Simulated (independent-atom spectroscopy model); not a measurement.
## X-ray reflectivity of WS₂ / SiC

Model calculation of the specular X-ray reflectivity by Parratt recursion with Névot-Croce roughness and Henke factors; no beam divergence or background; θ is the grazing angle of incidence, not 2θ. Photon energy 8047.8 eV; layers from the top.

```
layer  density (g/cm³)  thickness (nm)  roughness of its top (nm)
  WS₂              7.5            2.09                       0.26
  SiC             3.21       substrate                        0.3
```

```
θ (°)  log₁₀ R
  0.1    -0.02
 0.15    -0.03
  0.2    -0.04
 0.25    -0.08
  0.3    -0.78
 0.35    -1.11
  0.4    -1.33
 0.45    -1.51
  0.5    -1.65
 0.55    -1.78
  0.6    -1.90
 0.65    -2.01
  0.7    -2.11
 0.75    -2.20
  0.8    -2.30
 0.85    -2.39
  0.9    -2.48
 0.95    -2.57
    1    -2.65
 1.05    -2.74
  1.1    -2.83
 1.15    -2.92
  1.2    -3.01
 1.25    -3.10
  1.3    -3.19
 1.35    -3.29
  1.4    -3.38
 1.45    -3.48
  1.5    -3.58
 1.55    -3.69
  1.6    -3.80
 1.65    -3.91
  1.7    -4.03
 1.75    -4.15
  1.8    -4.27
 1.85    -4.40
  1.9    -4.53
 1.95    -4.66
    2    -4.78
 2.05    -4.89
```

The reflectivity stays below one half from 0.3° on. Away from its ends the grid shows no minima deeper than 0.02 in log₁₀ R, and log₁₀ R is -4.9 at 2.05°.
